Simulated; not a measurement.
This cell of W2C (space group Pbcn) is off equilibrium:

```
W2C
1.0
    4.67215     0.00000     0.00000
    0.00000     5.99633     0.00000
    0.00000     0.00000     5.14171
W C
8 4
Direct
  0.24335   0.12315   0.08070
  0.75665   0.87685   0.91930
  0.25665   0.37685   0.58070
  0.74335   0.62315   0.41930
  0.74335   0.37685   0.91930
  0.25665   0.62315   0.08070
  0.75665   0.12315   0.41930
  0.24335   0.87685   0.58070
  0.50000   0.12134   0.75000
  0.50000   0.87866   0.25000
  0.00000   0.37866   0.25000
  0.00000   0.62134   0.75000
```

Computed with PBEsol (plane waves to 420 eV, PAW, scalar-relativistic). k mesh 8×6×7 (Γ-centred), Fermi-Dirac smearing 0.05 eV. Energies are smeared free energies. Compression counts positive. Spin-orbit coupling is left out, though W is heavy. This structure of W2C comes from the Materials Project and wasn't matched to a measured cell, so whether it has been observed is unchecked. W2C is run without spin polarisation. W2C was relaxed with its symmetry unable to fall.

### Question
Give the stress tensor in GPa and the pressure.

### Answer
```
    9.4      0.0      0.0
    0.0      8.9      0.0
    0.0      0.0      9.1
```
The pressure, a third of the trace, is 9.1 GPa.

### Question
It is the relaxed cell scaled evenly to V/V₀ = 0.976, atoms relaxed where free. What is its energy relative to the relaxed cell?

### Answer
8 meV/atom.

(Under strain, the slope of the energy per volume gives the stress and its curvature an elastic modulus.)
